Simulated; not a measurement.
## Data sheet: HgI₂ (DFT)

HgI₂:
```
CELL_PARAMETERS angstrom
      2.36735    -3.73481     0.00000
      2.36735     3.73481     0.00000
      0.00000     0.00000    13.90812
ATOMIC_POSITIONS crystal
  Hg 0.34612 0.65388 0.99900
  Hg 0.65388 0.34612 0.49900
  I  0.39870 0.60130 0.36658
  I  0.60130 0.39870 0.86658
  I  0.91003 0.08997 0.63114
  I  0.08997 0.91003 0.13114
```

Space group Cmc2_1 (No. 36); conventional cell a = 4.735 Å, b = 7.470 Å, c = 13.908 Å, α = β = γ = 90.00°.

Method: plane-wave PAW r²SCAN+D4. Geometry: relaxed at this level of theory. Other levels are named where they apply.

**Cell and energy**

```yaml
volume_per_atom: 40.99 Å³
density: 6.14 g/cm³
Formation energy from the elements (no fitted shifts): -0.34 eV/atom
```

**Electronic structure**

```yaml
band_gap: 2.28 eV (indirect)
valence_band_maximum: on the Γ–Z line, 72 % of the way from Γ (k = 0.000, 0.000, 0.359 in fractions of the reciprocal vectors)
conduction_band_minimum: at Y (k = 0.500, 0.500, 0.000 in fractions of the reciprocal vectors)
smallest_direct_gap_on_the_standard_path: 2.50 eV
electron_effective_mass: 0.54, 1.00, 1.2 mₑ (principal values)
hole_effective_mass: 0.57, 1.0, 1.4 mₑ (principal values)
```

The first step of the workflow began from a Materials Project structure, measured or hypothetical; the Crystallography Open Database files this formula in space group No. 36, but the cells were not matched. Its standing as an ambient phase is unchecked. The r²SCAN+D4 relaxation kept the symmetry of its start; whether a distortion lowers the energy is not shown. The references are the lowest solids computed at this level, not always the standard phases. Spin–orbit coupling is left out wherever it is not named.

Potentials: the later of the program's two PAW sets.
